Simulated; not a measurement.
Task: ZrRu (CsCl type, space group No. 221) is relaxed with the unnamed program at the LDA level (PAW). What lattice parameters of the conventional cell result?

Result: a = 3.209 Å.

Space group Pm-3m (CsCl type). The first step of the workflow began from a Materials Project structure, measured or hypothetical; the Crystallography Open Database files this formula in space group No. 221, but the cells were not matched. Its standing as an ambient phase is unchecked. The LDA relaxation kept the symmetry of its start; of distortions, only those at the zone centre were tested. No spin polarisation was allowed.

Potentials: the later of the program's two PAW sets.
